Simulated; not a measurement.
YSi$_{2}$ (space group I4_1/amd)

```
YSi2
1.0
    2.81857    -2.81879     0.00000
    2.81857     2.81879     0.00000
   -2.81029     0.00000     7.23789
Y Si
2 4
Cartesian
  0.71085  -0.70389   5.42842
  2.11600   0.70389   1.80947
  0.70843   2.11446   4.23530
  2.11842  -2.11446   3.00259
  0.71327   2.11446   6.62154
  2.11358  -2.11446   0.61635
```

The slice is a (001) plane (indices of the conventional cell) through the point (0.792, 0.042, 0.085) (fractional), spanned by u = [100] and v = [010] in vectors of this cell: u (3.99 Å) and v (3.99 Å, at 90° to u). It covers one period; positions are fractions (u, v).

All values below come from r2SCAN (plane waves to 500 eV, PAW, scalar-relativistic). k mesh 12×12×7. These are valence fields of a PAW run, semicore shells included where kept as valence: close to a nucleus they are smooth pseudo fields. The relaxation of YSi2 began in C2/c and ended in this group. This structure of YSi2 comes from the Materials Project and wasn't matched to a measured cell, so whether it has been observed is unchecked; the measured ambient cells at hand have space group No. 191. YSi2 is run without spin polarisation. YSi2 was relaxed with its symmetry unable to fall.

Q: Predict the map of the electrostatic potential energy of an electron, from the cell's mean on the slice.

A: 
```
|xxxxx -+++=+++- xxxx|
|xxxxx =+++++++= xxxx|
|xxxxx-+**+++**+-xxxx|
|xxxx:+***+++***+:xxx|
|x .-+***+++++***+-. |
|=++****+==-==+****++|
|##%##*+=-:::-=+*##%#|
|@@%%#*+-.   .-+*#%%@|
|@@@%#*=:     :=*#%@@|
|@@@%#*=:     :=*#%@@|
|@@@%#*=:     :=*#%@@|
|@@%%#*+-.   .-+*#%%@|
|##%##*+=-:::-=+*##%#|
|=++****+==-==+****++|
|x .-+***+++++***+-. |
|xxxx:+***+++***+:xxx|
|xxxxx-+**+++**+-xxxx|
|xxxxx =+++++++= xxxx|
|xxxxx -+++=+++- xxxx|
|xxxxxx-++===++-xxxxx|
```
Scale: ten equal steps from 2.00 (start of ' ') to 10.79 (end of '@'), in the order ' .:-=+*#%@'. Values: electrostatic potential energy of an electron, from the cell's mean, in eV. The map has 20 points along u (one character each, u = 0 at the left) and 20 along v (v = 0 in the bottom row). Points within 1 Å of a nucleus are blanked (x), as the pseudised field means little there. Values under 2 eV are set to 2. The zero, the cell's mean, hangs on the PAW cores.
